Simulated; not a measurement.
ZnS:
```cif
data_S2Zn2
_chemical_formula_sum 'Zn2 S2'
_space_group_name_H-M_alt 'P63/mmc'
_space_group_IT_number 194
_space_group_name_Hall '-P 6c 2c'
_cell_length_a 3.62436
_cell_length_b 3.62436
_cell_length_c 5.91472
_cell_angle_alpha 90.000
_cell_angle_beta 90.000
_cell_angle_gamma 120.000
loop_
_atom_site_label
_atom_site_type_symbol
_atom_site_symmetry_multiplicity
_atom_site_Wyckoff_symbol
_atom_site_fract_x
_atom_site_fract_y
_atom_site_fract_z
_atom_site_occupancy
Zn1 Zn 2 a 0.00000 0.00000 0.00000 1
S1 S 2 c 0.33333 0.66667 0.25000 1
```

Relaxed at zero pressure with PBE (plane waves, PAW).

### Question
The volume is lowered by 3 % and shape and atoms relax at that volume. What pressure results, and how do the axes share the change?

### Answer
2.8 GPa; a -1.1 %, b -1.1 %, c -0.9 %; the energy rises by 4 meV/atom.

### Question
The gap sampled on the k-mesh is 0.41 eV before. And after?

### Answer
0.39 eV.

### Question
Give the new structure.

### Answer

Space group P6₃/mmc (No. 194); a = b = 3.586 Å, c = 5.862 Å, α = β = 90.00°, γ = 120.00°

```
atom  site  symmetry       x       y       z
----  ----  --------  ------  ------  ------
Zn      2a      -3m.  0.0000  0.0000  0.0000
S       2c      -6m2  0.3333  0.6667  0.2500
```

The phase is kept; no other phase was compared at this pressure.

Space group P6_3/mmc (NiAs type). The start of the workflow was typed in or built on a structure type; neither database checked (COD, Materials Project) lists it. It is not the phase usual at ambient conditions (space group No. 186, 216). Symmetry was held in the PBE relaxation; whether a distortion lowers the energy is not shown.

Potentials: the earlier of the program's two PAW sets.
